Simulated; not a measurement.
The cell whose phonons are given is a generated cell of MnSi: the first start was made by placing the elements on the sites of a structure type, and the end was not matched to a known phase here, so it may be hypothetical. Known forms of MnSi include space group No. 198.

Phonons of a relaxed structure of MnSi by density-functional perturbation theory (low response-accuracy setting, no LO–TO term) at Γ and zone-boundary points with q components 0 or ½ of the primitive reciprocal vectors. The numbers are results of PBEsol (plane waves to 420 eV, PAW, scalar-relativistic), not measurements. Γ-centred k-mesh 20×20×14, Fermi–Dirac smearing 0.05 eV. The values are rounded to 5 cm⁻¹; in metals and narrow-gap cells they move by 10 % and more with mesh and smearing.

```xyz
2
Lattice="2.7114 0.0000 0.0000 -1.3557 2.3481 0.0000 0.0000 0.0000 3.5234" Properties=species:S:1:pos:R:3 pbc="T T T"
Mn     0.0000     0.0000     0.0000
Si     0.0000     1.5654     1.7617
```

Space group P-6m2 (No. 187).

```json
[
 {"q": "Γ", "wavenumbers (cm⁻¹; i marks imaginary)": "0 (×3), 290 (×2), 465"},
 {"q": "M (½, 0, 0)", "wavenumbers (cm⁻¹; i marks imaginary)": "155, 220, 245, 295, 395, 400"},
 {"q": "A (0, 0, ½)", "wavenumbers (cm⁻¹; i marks imaginary)": "165 (×2), 235 (×2), 305, 415"},
 {"q": "L (½, 0, ½)", "wavenumbers (cm⁻¹; i marks imaginary)": "170, 170, 225, 260, 420, 420 (equal only after rounding, not degenerate)"}
]
```

No instability shows at these points (nothing beyond 15i cm⁻¹, the threshold used here). Other wavevectors were not sampled, so this does not prove stability.

No spin polarisation in the result. The relaxed primitive cell holds an odd number of electrons. A magnetic state may lie lower.
